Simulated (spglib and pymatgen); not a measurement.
## BiClO in P4/nmm

Space group P4/nmm, origin choice 1 (No. 129); a = b = 3.893 Å, c = 7.493 Å, α = β = γ = 90.00°

```
atom  site  symmetry       x       y       z
----  ----  --------  ------  ------  ------
Bi      2c       4mm  0.5000  0.0000  0.1677
Cl      2c       4mm  0.0000  0.5000  0.3464
O       2a      -4m2  0.0000  0.0000  0.0000
```

Task: Expand the sites to the full conventional cell.

Result: 6 atoms, in fractional coordinates:

```csv
atom,x,y,z
Bi,0.0000,0.5000,0.8323
Bi,0.5000,0.0000,0.1677
Cl,0.0000,0.5000,0.3464
Cl,0.5000,0.0000,0.6536
O,0.0000,0.0000,0.0000
O,0.5000,0.5000,0.0000
```

The structure is the DFT-relaxed one (GGA, GGA+U or r2SCAN) of Materials Project entry mp-22939. (spglib and pymatgen; tolerance 0.01 Å.)
